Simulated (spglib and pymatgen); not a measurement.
## HfBrN in Pmmn

```cif
data_Br2Hf2N2
_chemical_formula_sum 'Hf2 Br2 N2'
_space_group_name_H-M_alt 'Pmmn :1'
_space_group_IT_number 59
_space_group_name_Hall 'P 2 2ab -1ab'
_cell_length_a 3.55824
_cell_length_b 4.10403
_cell_length_c 8.90517
_cell_angle_alpha 90.000
_cell_angle_beta 90.000
_cell_angle_gamma 90.000
loop_
_space_group_symop_operation_xyz
  'x, y, z'
  '-x, -y, z'
  'x+1/2, -y+1/2, -z'
  '-x+1/2, y+1/2, -z'
  '-x+1/2, -y+1/2, -z'
  'x+1/2, y+1/2, -z'
  '-x, y, z'
  'x, -y, z'
loop_
_atom_site_label
_atom_site_type_symbol
_atom_site_symmetry_multiplicity
_atom_site_Wyckoff_symbol
_atom_site_fract_x
_atom_site_fract_y
_atom_site_fract_z
_atom_site_occupancy
Hf1 Hf 2 b 0.50000 0.00000 0.09609 1
Br1 Br 2 a 0.00000 0.00000 0.32889 1
N1 N 2 a 0.00000 0.00000 0.96595 1
```

### Question
Describe the stacking of atomic layers parallel to (110) and the surface mesh of an ideal cut.

### Answer
Surface mesh 5.432 Å × 8.905 Å, angle 90.0°, area 48.37 Å². The stacking repeats (up to a lateral shift) every 2.688 Å. Layers (atoms within 0.1 Å grouped), per mesh:

```
layer  height (Å)   atoms  gap to next (Å)
-----  ----------  ------  ---------------
1            0.00     Hf2             1.34
2            1.34  Br2 N2             1.34
```

The structure is the DFT-relaxed one (GGA, GGA+U or r2SCAN) of Materials Project entry mp-568346. Worked out with spglib and pymatgen to 0.01 Å.
